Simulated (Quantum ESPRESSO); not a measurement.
Electric field gradients in K$_{2}$NaYF$_{6}$ (changed cell)

```
CELL_PARAMETERS angstrom
      0.00000     4.41370     4.54745
      4.41370     0.00000     4.54745
      4.41370     4.41370     0.00000
ATOMIC_POSITIONS crystal
  K  0.75000 0.75000 0.75000
  K  0.25000 0.25000 0.25000
  Na 0.50000 0.50000 0.50000
  Y  0.00000 0.00000 0.00000
  F  0.75523 0.24477 0.24477
  F  0.24477 0.75523 0.75523
  F  0.24477 0.75523 0.24477
  F  0.75523 0.24477 0.75523
  F  0.24001 0.24001 0.75999
  F  0.75999 0.75999 0.24001
```
The cell was made here from a computed Materials Project entry: strained by +2 % along the cube axis and by -1 % across it, atoms relaxed (PBE without dispersion, pw.x of a modified build of Quantum ESPRESSO, symmetry kept). The parent is K2NaYF6 in Fm-3m; whether this form has been observed was not checked. Stability against distortions was not tested. The run has no spin polarisation.

Convention: |Vzz| is the largest principal value, η_Q = (Vxx − Vyy)/Vzz, |C_Q| = |eQVzz/h|. Cores are frozen. Against all-electron runs on small test molecules, this scheme's |Vzz| missed by −6 to +4 % (−29 % in KF) on F. Na, Y had no test against all-electron runs.

Quadrupole moments taken as inputs (sizes, barn, from the tables of PySCF and pymatgen): ³⁹K 0.0585, ²³Na 0.104.

### Question
What do the calculations give at each independent site (field gradients by the PAW reconstruction of the field gradient on a scalar-relativistic PBE ground state (Quantum ESPRESSO, JTH datasets), 30 Ha, k-mesh 5×5×5 through Γ)?

### Answer
| site | site symmetry | Vzz (a.u.) | η_Q | ∣C_Q∣ (MHz) |
|---|---|---|---|---|
| K (atoms 1, 2) | -4m2 | under 0.02 | – | under 0.27 (³⁹K) |
| Na (atom 3) | 4/mmm | 0.068 | 0.00 | 1.66 (²³Na) |
| Y (atom 4) | 4/mmm | 0.161 | 0.00 | – |
| F1 (atoms 5, 6, 7, 8) | m2m | -0.028 | 0.54 | – |
| F2 (atoms 9, 10) | 4mm | 0.047 | 0.00 | – |
